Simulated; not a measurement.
Formation energies in the As–Ga system, lowest calculated structure of each composition. Level of theory: PBEsol (plane waves to 420 eV, PAW, scalar-relativistic). Element references, the lowest calculated here: As (R-3m), Ga (Cmce).

```tsv
phase	x(Ga)	space group	E_f (eV/atom)	above hull (eV/atom)
As	0.000	R-3m	0.00	0.00
GaAs	0.500	F-43m	-0.32	0.00
Ga2As	0.667	P4/mmm	0.10	0.31
Ga	1.000	Cmce	0.00	0.00
```

For Ga2As a lower structure may exist, so the energies are upper bounds and are not judged. On the hull: GaAs.

GaAs → As + Ga costs 0.32 eV/atom: GaAs is stable against it.

Hull of the energies calculated here, no anion corrections, zero temperature, no zero-point energy; an uncalculated phase could lie lower. Values are rounded to 0.01 eV/atom. Not shown to be the ambient phase of their composition (a lower form may be missing, and a cell relaxed within its start's symmetry can be a saddle point): Ga2As (P4/mmm). The compounds carry no spin polarisation.
